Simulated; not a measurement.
# InCu3 and its competing phases

Method: DFT PBE, scalar-relativistic, plane waves, PAW. All cells share a 420 eV cutoff and Γ-centred k meshes spaced at most about 0.3 Å⁻¹ (about 0.25 or finer for metals, 2π included). No spin polarisation.

Formation energies are uncorrected and refer to the elements' standard structures at the same level.

These are static total energies at zero pressure.

The competitors are the elements and 7 reference phases of this chemical system (from databases or known types: In2Cu, In3Cu, In3Cu7, In7Cu10, InCu, InCu2, InCu3), relaxed at the same level; some compounds that the Crystallography Open Database lists (In4Cu9) aren't among them, so the margin is a lower bound.

The candidate was reached from: random cell.

```cif
data_structure
_symmetry_space_group_name_H-M 'P 1'
_symmetry_Int_Tables_number 1
_cell_length_a 4.2846
_cell_length_b 4.2846
_cell_length_c 4.6239
_cell_angle_alpha 90.000
_cell_angle_beta 90.000
_cell_angle_gamma 120.000
_cell_volume 73.51
loop_
_atom_site_label
_atom_site_type_symbol
_atom_site_fract_x
_atom_site_fract_y
_atom_site_fract_z
_atom_site_occupancy
In1 In 0.00000 0.00000 0.50000 1
Cu1 Cu 0.33715 0.00000 0.00000 1
Cu2 Cu 0.00000 0.33715 0.00000 1
Cu3 Cu 0.66285 0.66285 0.00000 1
```

Task: Where does it stand against these competitors?

Result: Not stable. Its formation energy is 0.226 eV/atom. The lowest competing mixture at this composition is this:

```tsv
phase	space group	source	share of atoms	ΔE_f (eV/atom)
Cu	-	element	0.1667	-0.0001
In3Cu7	P-1 (No. 2)	Materials Project	0.8333	-0.010
```

The lowest database cell of Cu (-0.0001) lies slightly below the reference, hence the non-zero entry.

The mixture lies at -0.008 eV/atom, and the candidate lies at least 0.23 eV/atom above it. The candidate matches no cell in the subsets of the Crystallography Open Database and the Materials Project at hand. The margin is far too high for a likely synthesis.
